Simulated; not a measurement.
A plane-wave DFT run (scalar-relativistic PAW potentials unless the input names others): input and command.

```yaml
crystal:
  lattice:
    - [-1.6574581532, 1.6574581532, 2.3300467491]
    - [1.6574581532, -1.6574581532, 2.3300467491]
    - [1.6574581532, 1.6574581532, -2.3300467491]
  atoms:
    - { symbol: Hf, position: [0.0, 0.0, 0.0] }
    - { symbol: H, position: [0.75, 0.25, 0.5] }
basis:
  ecutwfc: 420
kpoints:
  mp_grid: { grid: [14, 14, 14] }
hamiltonian:
  xc: pbe
scf:
  occupations: { method: methfessel_paxton, width: 1.0 }
  max_iter: 80
output:
  forces: true
  eigenvalues: true
  stress: true
```

```bash
dft run input.yaml --threads 2 --pin off --max-ram 5120MiB --backend cpu --events-out ev --progress --plain --runs-dir out
```

Abridged log:
```
Basis set: ecut = 420 eV, 531 PW (Γ), exchange–correlation on 48×48×48 points (8 copies of the dense FFT grid, shifted against one another)
Bands: 19, of which v1, the nominal top of the filled ones, is band 14 counted from 1 (13 counted from 0)
Symmetry: 8 space group operations
k-points: 244 of 2744 (time reversal used)
SCF iter   1: F=—  HF=-15737.866716 eV  |F-HF|=—  |Δ(HF+E_count)|=         —  Δρ=5.58e-3  dr2=5.39e-3  ethr=1.77e-3  ⟨swp⟩=4.3  Hψ=17851  notcnv=0
SCF iter   2: F=—  HF=-15737.866283 eV  |F-HF|=—  |Δ(HF+E_count)|=   4.33e-4  S|Δr|=    0.00e0  Δρ=3.27e-3  dr2=2.10e-3  ethr=2.00e-5  ⟨swp⟩=1.7  Hψ=6988  notcnv=0
SCF iter   3: F=—  HF=-15737.866173 eV  |F-HF|=—  |Δ(HF+E_count)|=   1.11e-4  S|Δr|=    0.00e0  Δρ=7.20e-4  dr2=8.59e-5  ethr=7.77e-6  ⟨swp⟩=2.0  Hψ=7058  notcnv=0
SCF iter   4: F=—  HF=-15737.865970 eV  |F-HF|=—  |Δ(HF+E_count)|=   2.02e-4  S|Δr|=    0.00e0  Δρ=4.02e-4  dr2=2.62e-5  ethr=3.18e-7  ⟨swp⟩=2.7  Hψ=8467  notcnv=0
SCF iter   5: F=—  HF=-15737.865978 eV  |F-HF|=—  |Δ(HF+E_count)|=   7.89e-6  S|Δr|=    0.00e0  Δρ=9.49e-5  dr2=2.01e-6  ethr=9.71e-8  ⟨swp⟩=2.0  Hψ=7005  notcnv=0
SCF iter   6: F=—  HF=-15737.865976 eV  |F-HF|=—  |Δ(HF+E_count)|=   2.16e-6  S|Δr|=    0.00e0  Δρ=2.24e-5  dr2=1.08e-7  ethr=7.45e-9  ⟨swp⟩=2.1  Hψ=7923  notcnv=0
SCF iter   7: F=-15737.865976 eV  HF=-15737.865976 eV  |F-HF|=7.20e-9  |Δ(HF+E_count)|=   2.40e-8  S|Δr|=    0.00e0  Δρ=5.72e-6  dr2=5.71e-9  ethr=3.70e-10  ⟨swp⟩=5.7  Hψ=19583  notcnv=0
SCF 1 converged in 7 iterations: F = -15737.865976 eV  dr2 = 5.71e-9
SCF converged after 7 iterations
Stability not checked: this state was not tested for a lower state beside it, because cold or Methfessel-Paxton smearing, or corrected tetrahedra, fill the levels in a way that the test cannot read (fill_not_monotonic; see scf.lower_state_search)
Free energy (F): -15737.865976 eV
Harris-Foulkes:  -15737.865976 eV  (|F-HF|=7.20e-9)
Internal energy: -15737.864158 eV  (E = F + TS)
E sigma→0 (E₀):  -15737.865522 eV
Entropy (-TS):   -0.001818 eV (-0.909 meV/atom)
Fermi energy:    17.575324 eV
--- Forces (eV/Å), atoms counted from 1 ---
  atom   1  Hf     0.00000000     0.00000000     0.00000000
  atom   2  H      0.00000000     0.00000000     0.00000000
--- Stress (GPa, compression-positive) ---
       -0.206001       0.000000       0.000000
        0.000000      -0.206001       0.000000
        0.000000       0.000000      -0.082497
  P = ⅓ Tr σ = -0.1648 GPa (-1.648 kbar)
```

Task: What is wrong with this input?

Result: The fault is a smearing of electronvolts (scf.occupations: {"method": "gaussian", "width": 0.1} → {"method": "methfessel_paxton", "width": 1.0}, the first being the value of the sound run). Setting it back cures it. The run converged all the same, with an energy at zero smearing 6.45 meV/atom below the reference's, pressure -0.16 GPa, largest force 0.000 eV/Å, no gap on the mesh, so convergence alone doesn't show that an input is right. A reference run on usual settings, whose relaxation ended at this geometry, converged, and the end of its own relaxation has pressure 0.00 GPa, largest force 0.000 eV/Å, no gap on the mesh.

It took 3.4 s on 2 threads of Intel(R) Xeon(R) Platinum 8488C (Sapphire Rapids) (shared host), peak memory 0.45 GiB.